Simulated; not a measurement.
# Which starts lead to the lowest Hf5H2 cell?

Theory: DFT PBE, scalar-relativistic, plane waves, PAW. Each cell gets a short relaxation within its symmetry: 420 eV, a coarse mesh through Γ, smearing of 0.2 eV, at most 16 steps to 0.08 eV/Å and 0.8 GPa. No spin polarisation. Energies are free energies per atom, good to about 0.1 eV/atom between metallic cells, end volumes are rough, and groups of ends are read at 0.1 Å.

The candidates are structure types from databases with the species swapped, cells proposed by chemical analogy and random cells on Wyckoff sites, with guessed sizes.

| # | made from | sites | V start (Å³/atom) |
| --- | --- | --- | --- |
| 1 | random sites (P-6m2) | Hf 3k, 2h; H 1a, 1e | 16.1 |
| 2 | random sites (P4/mmm) | Hf 4m, 1d; H 1c, 1a | 17.2 |
| 3 | Ta2O5 cell (Pmmm) | Hf 2q, 1h, 1b, 1e; H 1d, 1a | 18.4 |
| 4 | random sites (P-62m) | Hf 2c, 3g; H 2e | 19.9 |
| 5 | proposed by analogy (I4/mmm) | Hf 4e, 2a, 4e; H 4d | 15.5 |
| 6 | random sites (P4/mmm) | Hf 2h, 2e, 1d; H 1c, 1a | 15.6 |
| 7 | random sites (F-43m) | Hf 16e, 4b; H 4d, 4c | 19.8 |
| 8 | proposed by analogy (P-3m1) | Hf 2d, 1a, 2d; H 2d | 15.5 |
| 9 | random sites (F-43m) | Hf 4a, 16e; H 4d, 4b | 15.9 |
| 10 | random sites (P4/mmm) | Hf 1d, 4i; H 1c, 1b | 19.0 |
| 11 | random sites (R-3m) | Hf 9d, 3b, 3a; H 6c | 19.6 |
| 12 | random sites (P4/m) | Hf 4k, 1a; H 2g | 16.8 |
| 13 | random sites (I4/mmm) | Hf 8j, 2a; H 4d | 17.5 |
| 14 | random sites (I4/mmm) | Hf 8h, 2a; H 4e | 19.8 |
| 15 | proposed by analogy (I4/m) | Hf 8h, 2a; H 4d | 15.6 |
| 16 | proposed by analogy (P6_3/mmc) | Hf 4f, 4f, 2c; H 4e | 15.5 |
| 17 | random sites (F-43m) | Hf 16e, 4a; H 4c, 4d | 19.0 |
| 18 | random sites (P4/mmm) | Hf 4n, 1b; H 2e | 19.7 |
| 19 | proposed by analogy (P-3m1) | Hf 1a, 2d, 2d; H 2c | 15.5 |
| 20 | random sites (P6/mmm) | Hf 3f, 2e; H 1b, 1a | 18.4 |
| 21 | random sites (Fmmm) | Hf 16j, 4b; H 8c | 16.5 |
| 22 | random sites (P6/mmm) | Hf 3g, 2c; H 2e | 19.6 |
| 23 | proposed by analogy (P6_3/mmc) | Hf 4f, 4f, 2c; H 4f | 15.5 |

Question: Which candidates end lowest after the short relaxation, and how do the others rank?

Answer: The lowest end has space group P-3m1 (No. 164) and 17.0 Å³/atom; only candidate 19 reaches it. The lowest start before relaxing, candidate 19, is that one. 5 other ends lie within 0.1 eV/atom of it, so the top isn't resolved yet.

| # | E start (eV/atom) | E end (eV/atom) | end group | V end (Å³/atom) | finished | same end as |
| --- | --- | --- | --- | --- | --- | --- |
| 19 | 0.08 | 0.00 | P-3m1 | 17.0 | yes | - |
| 5 | 0.14 | 0.00 | I4/mmm | 16.9 | yes | - |
| 8 | 0.13 | 0.02 | P-3m1 | 16.9 | yes | - |
| 15 | 0.11 | 0.02 | I4/m | 17.0 | yes | - |
| 23 | 0.14 | 0.04 | P6_3/mmc | 17.0 | yes | - |
| 16 | 0.12 | 0.09 | P6_3/mmc | 16.5 | yes | - |
| 13 | 0.65 | 0.29 | I4/mmm | 17.9 | yes | - |
| 4 | 1.88 | 0.35 | P-62m | 18.4 | yes | - |
| 3 | 0.50 | 0.45 | Pmmm | 17.7 | yes | - |
| 21 | 2.50 | 0.65 | Fmmm | 18.7 | stopped early | - |
| 18 | 2.03 | 0.69 | P4/mmm | 18.5 | yes | - |
| 11 | 0.86 | 0.79 | R-3m | 21.4 | yes | - |
| 10 | 0.95 | 0.84 | P4/mmm | 18.1 | yes | - |
| 14 | 4.85 | 0.90 | I4/mmm | 19.9 | yes | - |
| 12 | 5.88 | 1.07 | P4/m | 23.5 | yes | - |
| 9 | 3.17 | 1.09 | F-43m | 21.3 | yes | - |
| 2 | 3.64 | 1.11 | P4/mmm | 19.9 | yes | - |
| 22 | 1.30 | 1.11 | P6/mmm | 22.5 | yes | - |
| 7 | 1.64 | 1.12 | F-43m | 21.3 | yes | - |
| 17 | 1.59 | 1.12 | F-43m | 21.2 | yes | 7 |
| 20 | 2.16 | 1.18 | P6/mmm | 28.5 | yes | - |
| 1 | 5.89 | 1.80 | P6/mmm | 18.3 | stopped early | - |
| 6 | 5.99 | 2.06 | P4/mmm | 33.3 | yes | - |

Energies count from the lowest end; groups are read at 0.1 Å. Cells stopped early, at the step cap or the time limit, are upper bounds. Ends are matched loosely, so a merged end can be a slightly distorted copy, and ends listed apart can be strained forms of one structure.

Spin–orbit coupling, which can matter for Hf, is left out. With hydrogen, zero-point motion can shift such differences by 10 meV/atom or more. The runs shown took about 24 CPU minutes on Intel(R) Xeon(R) 6975P-C (Granite Rapids), a shared host. Some structure types and database cells were kept out of the candidates from the start, so a known form may be missing.
